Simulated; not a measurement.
Mo2N:
```yaml
crystal:
  lattice:
    - [-2.12693, 2.12693, 4.01256]
    - [2.12693, -2.12693, 4.01256]
    - [2.12693, 2.12693, -4.01256]
  atoms:
    - { symbol: Mo, position: [0.98910, 0.48910, 0.50000] }
    - { symbol: Mo, position: [0.23910, 0.23910, 0.00000] }
    - { symbol: Mo, position: [0.76090, 0.76090, 0.00000] }
    - { symbol: Mo, position: [0.51090, 0.01090, 0.50000] }
    - { symbol: N, position: [0.25000, 0.75000, 0.50000] }
    - { symbol: N, position: [0.50000, 0.50000, 0.00000] }
```

Relaxed with PBE. Special points in fractions of this cell's reciprocal vectors: Γ (0.000, 0.000, 0.000); X (0.000, 0.000, 0.500); P (0.250, 0.250, 0.250); N (0.000, 0.500, 0.000); M (0.500, 0.500, -0.500); S (0.320, 0.680, -0.320); S0 (-0.320, 0.320, 0.320); R (-0.140, 0.140, 0.500); G (0.500, 0.500, -0.140).

Task: List the band energies nearest the Fermi level at these points for PBE in a plane-wave PAW code.

Result: In eV from the Fermi level; about four levels below and three above (degenerate sets whole), none deeper than 8.9 eV; points with the same levels are listed once.

```tsv
k	below	above
Γ	-0.91 -0.91 -0.59 -0.59 -0.35	0.30 1.69 2.33
X	-1.89 -1.89 -1.67 -1.67	0.06 0.06 1.44 1.44
P	-1.45 -1.45 -1.30 -1.30	0.70 0.70 1.01 1.01
N	-1.83 -0.69 -0.34 -0.12	0.28 1.09 1.15
M	-3.62 -3.62 -0.04 -0.04	0.11 0.11 0.57 0.57
S	-1.24 -1.21 -0.32 -0.20	0.88 1.16 1.21
R	-2.41 -2.41 -1.72 -1.72	0.43 0.43 1.04 1.04
```

Space group I4_1/amd (anti-anatase). The workflow started from a Materials Project entry (that database holds measured and hypothetical structures alike); the Crystallography Open Database files this formula in space group No. 141, but the cells were not matched. Whether it is the stable phase at ambient conditions was not checked. Symmetry was held in the PBE relaxation. At this level the phase is dynamically unstable (imaginary phonons). The run is not spin-polarised. Spin–orbit coupling is left out wherever it is not named.

Potentials: the later of the program's two PAW sets.
